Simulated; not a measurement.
SiO2 (space group R32)

```
SiO2
1.0
    3.99729     2.30784     2.62075
   -3.99729     2.30784     2.62075
    0.00000    -4.61568     2.62075
Si O
3 6
Direct
  0.71482   0.28518   0.50000
  0.50000   0.71482   0.28518
  0.28518   0.50000   0.71482
  0.30897   0.69103   0.50000
  0.50000   0.30897   0.69103
  0.69103   0.50000   0.30897
  0.00000   0.33361   0.66639
  0.66639   0.00000   0.33361
  0.33361   0.66639   0.00000
```

The slice is a (-1 0 1 2) plane (indices of the conventional cell) through the point (0.500, 0.715, 0.285) (fractional), spanned by u = [100] and v = [0 1 -1] in vectors of this cell: u (5.31 Å) and v (7.99 Å, at 90° to u). It covers one period; positions are fractions (u, v).

Computed with PBEsol (plane waves to 420 eV, PAW, scalar-relativistic). k mesh 7×7×7. Near the nuclei the fields are pseudised (PAW); where an atom keeps semicore shells as valence, they peak there. SiO2 was relaxed with its symmetry unable to fall. This structure of SiO2 comes from the Materials Project and wasn't matched to a measured cell, so whether it has been observed is unchecked; the measured cells at hand have space group No. 92 or 136 or 152 or 180.

### Question
Around which element is the density of the lowest conduction band (whole band as if filled, smooth part) largest on this plane?

### Answer
O. Mean over a disc round each atom, of radius 0.45 times the shortest bond: O 0.062, Si 0.021 e/Å³.

### Question
Around which element is the density of the highest valence band (whole band, smooth part) largest on this plane?

### Answer
O. Mean over a disc round each atom, of radius 0.45 times the shortest bond: O 0.050, Si 0.001 e/Å³.

### Question
Predict the map of the density of the lowest conduction band (whole band as if filled, smooth part) on the slice.

### Answer
```
|                          |
|                          |
|                          |
|                          |
|      ....        ....    |
|      ....  ....  ....    |
|**..  ..    %%%%    ..  ..|
|@@--        ++++        --|
|::                        |
|                          |
|                          |
|                          |
|                          |
|                          |
|                          |
|                          |
|                          |
|......                ....|
|......                ....|
|  ....                ....|
```
Scale: ten equal steps from 0.001 (start of ' ') to 0.189 (end of '@'), in the order ' .:-=+*#%@'. Values: density of the lowest conduction band (whole band as if filled, smooth part) in e/Å³. The map has 13 points along u (two characters each, u = 0 at the left) and 20 along v (v = 0 in the bottom row).
